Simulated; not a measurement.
With LDA (plane waves, PAW), Ca₃AsN in the anti-perovskite structure (Pm-3m) relaxes to a = 4.644 Å. As has 12 nearest neighbours from 3.28 Å (cuboctahedral); N has 6 nearest neighbours from 2.32 Å (octahedral). Its formation energy from the elements is -1.28 eV/atom, with no fitted shifts.

The Kohn–Sham gap is 0.54 eV (direct). The valence maximum lies at Γ and the conduction minimum at Γ.

The bulk modulus is 71.9 GPa. The relaxed-ion elastic constants in GPa are C11 = 168, C12 = 24.1, C44 = 52.4. The elastic constants imply a Debye temperature near 500 K. Perturbation theory gives ε∞ = 9.90. Letting the ions move raises it to ε0 = 35.9. Born charges are Ca +2.52, As -3.24, N -4.31 e. The phonon dispersion is unstable, down to 53i cm⁻¹. Without the LO–TO term the highest mode at Γ lies at 11.37 THz.

The first step of the workflow began from a Materials Project structure, measured or hypothetical; the Crystallography Open Database copy checked does not list it. COD files the formula under space group No. 62, so this cell is another polymorph or a model. Its standing as an ambient phase is unchecked. The LDA relaxation kept the symmetry of its start. The references are the lowest solids computed at this level, not always the standard phases (solids in place of the gases). Spin–orbit coupling is left out wherever it is not named.

Potentials: the later of the program's two PAW sets.
